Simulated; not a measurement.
BaGaSiH in space group P3m1 (No. 156; Ba on 1a, Ga on 1c, Si on 1b, H on 1c) at seven volumes, LDA in a plane-wave PAW code, shape and atoms relaxed at each. One row is withheld.

```
V (Å³/atom)  P (GPa)
-----------  -------
17.577          6.13
18.156             ?
18.736          1.75
19.315          0.00
19.895         -1.51
20.474         -2.81
21.054         -3.91
```

Problem. Fit the shown pressures and predict the withheld one.

Solution. P = (3/2)B₀(x^(7/2) − x^(5/2))[1 + (3/4)(B′ − 4)(x − 1)] with x = (V₀/V)^(2/3). Least squares on the six rows gives V₀ = 19.315 Å³/atom, B₀ = 53.9 GPa, B′ = 3.97. At V = 18.156, x = 1.0421 and P = 3.77 GPa. The run itself gave 3.77 GPa.

The workflow started from a Materials Project entry (that database holds measured and hypothetical structures alike); the Crystallography Open Database files this formula in space group No. 156, but the cells were not matched. Its standing as an ambient phase is unchecked. Symmetry was held in the LDA relaxation; phonons on a q-mesh show no instability. Spin–orbit coupling is left out wherever it is not named.

Potentials: the later of the program's two PAW sets.
